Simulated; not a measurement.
A generated cell, not matched to a known phase here, of NiP: Pm-3m (No. 221), cP2, CsCl type; a = b = c = 2.8659 Å, α = β = γ = 90.00°; P 1a (0.000, 0.000, 0.000); Ni 1b (0.500, 0.500, 0.500). These are r2SCAN (plane waves to 500 eV, PAW, scalar-relativistic) values and carry that method's errors. Element references, the lowest calculated here: P (Cmce), Ni (Fm-3m, ferromagnetic).

Problem. Predict the formation energy of this Pm-3m form of NiP from the elements from r2SCAN.

Solution. 0.07 eV/atom.

No anion corrections are applied. Real nickel phosphides, such as Ni2P, are stable against the elements; the positive value belongs to this hypothetical CsCl-type structure, not to nickel phosphides in general. Values are rounded to 0.01 eV/atom. Not shown to be the ambient phase of their composition (a lower form may be missing, and a cell relaxed within its start's symmetry can be a saddle point): NiP (Pm-3m). The compounds carry no spin polarisation. The relaxed primitive cell holds an odd number of electrons. A magnetic state may lie lower.
